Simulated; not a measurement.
Sensitivity of the gradients in GaN with Sn replacing Ga to the input

Cell: a supercell of GaN (wurtzite type, P6_3mc) built from an entry of the Crystallography Open Database (COD) (the entry's cell lengths or inner coordinates differ somewhat from later room-temperature determinations), with all atoms left at the host's positions.

Space group P3m1 (No. 156); a = 6.3600, c = 10.3320 Å, γ = 120.00°.

| site | Wyckoff | site symmetry | x | y | z |
| --- | --- | --- | --- | --- | --- |
| Sn | 1a | 3m. | 0.0000 | 0.0000 | 0.0000 |
| Ga2 | 1a | 3m. | 0.0000 | 0.0000 | 0.5000 |
| Ga3 | 3d | .m. | 0.0000 | 0.5000 | 0.0000 |
| Ga4 | 3d | .m. | 0.0000 | 0.5000 | 0.5000 |
| Ga9 | 3d | .m. | 0.1667 | 0.8333 | 0.2500 |
| Ga10 | 3d | .m. | 0.1667 | 0.8333 | 0.7500 |
| Ga15 | 1c | 3m. | 0.6667 | 0.3333 | 0.2500 |
| Ga16 | 1c | 3m. | 0.6667 | 0.3333 | 0.7500 |
| N17 | 1a | 3m. | 0.0000 | 0.0000 | 0.1875 |
| N18 | 1a | 3m. | 0.0000 | 0.0000 | 0.6875 |
| N19 | 3d | .m. | 0.0000 | 0.5000 | 0.1875 |
| N20 | 3d | .m. | 0.0000 | 0.5000 | 0.6875 |
| N25 | 3d | .m. | 0.1667 | 0.8333 | 0.4375 |
| N26 | 3d | .m. | 0.1667 | 0.8333 | 0.9375 |
| N31 | 1c | 3m. | 0.6667 | 0.3333 | 0.4375 |
| N32 | 1c | 3m. | 0.6667 | 0.3333 | 0.9375 |

One atom of each set is listed.

Reference run. The numbers come from a DFT calculation (PBE, plane waves and PAW, scalar-relativistic, 420 eV cutoff, Γ-centred 4×4×2 k-points, Fermi–Dirac smearing 0.01 eV, cell charge -1).

(1) The input is changed as follows: `kpoints.mp_grid.grid`: [4, 4, 2] → [1, 1, 1]; `scf.max_iter`: not typed → 80. What happens to V_zz (10²¹ V/m²) and η?

## Answers

(1) 

```csv
site,V_zz reference,η reference,V_zz changed,η changed
Sn,-1.29,0.00,4.68,0.00
Ga2,0.024,0.00,2.96,0.00
Ga3,-1.14,0.34,1.73,0.78
Ga4,-0.057,0.20,2.68,0.02
Ga9,1.04,0.42,1.85,0.86
Ga10,0.82,0.17,3.74,0.06
Ga15,-0.55,0.00,2.10,0.00
Ga16,0.014,0.00,2.74,0.00
N17,0.38,0.00,3.67,0.00
N18,0.091,0.00,3.31,0.00
N19,-0.12,0.65,3.25,0.15
N20,0.090,0.36,3.25,0.04
N25,0.25,0.09,3.45,0.02
N26,0.43,0.33,2.69,0.32
N31,0.14,0.00,3.38,0.00
N32,-0.23,0.00,2.70,0.00
```

The largest change of V_zz along a kept axis is on Sn, from -1.29 to 4.68. Small gradients that grow severalfold: N26 (0.43 to 2.69), N17 (0.38 to 3.67), N25 (0.25 to 3.45), N32 (-0.23 to 2.70) and 7 more sites. On Ga3 V_xx and V_yy change places (or their axes turn by over 50°), so the two values of η hide a larger change. V_zz changes sign on Sn (same axis), Ga3 (axis turned by 39°), Ga15 (same axis), N32 (same axis), Ga4 (same axis). On Ga9, N26, N19 the largest principal value lies along another axis in the second run, so the two V_zz can't be compared directly. The changed run opens a gap. SCF iterations: 9 and 10. The changed input holds the Γ point alone as its k-mesh, so its numbers aren't properties of the crystal.

On the reference run: The run isn't spin-polarised, and a state with spin may lie lower. The defect repeats with the cell of 32 atoms, so it feels its images: sites between two images don't show the values beside a lone defect, and zeros or small values of η there can come from the images' arrangement. Ga and N carry a gradient in the pure host already, so the values there aren't the defect's effect alone. A uniform background compensates the cell's charge. The defect cell has no gap above 0.1 eV on its mesh, so the values can hang on the smearing and the k-mesh. Without spin–orbit coupling (the program notes it for Sn) the gradients can shift by some per cent, and by up to a factor of two, as the program warns. The cell keeps the host's lattice, where the PBE pressure is 15 GPa (in a charged cell this depends on the convention for the mean potential). The neighbours have not yet relaxed around the defect (largest force 3.0 eV/Å), so a real crystal will differ.

Run times: of two timed runs behind this (inputs of 32 atoms), the shorter took 14 s of wall time and the longer 76 s, on one thread of Arm Neoverse V2. Launch command: `dft run input.yaml --threads 1 --pin off --max-ram 3072MiB --backend cpu --events-out ev --progress --plain --runs-dir out`. The machines were shared, so the times are rough. The program was a development build.
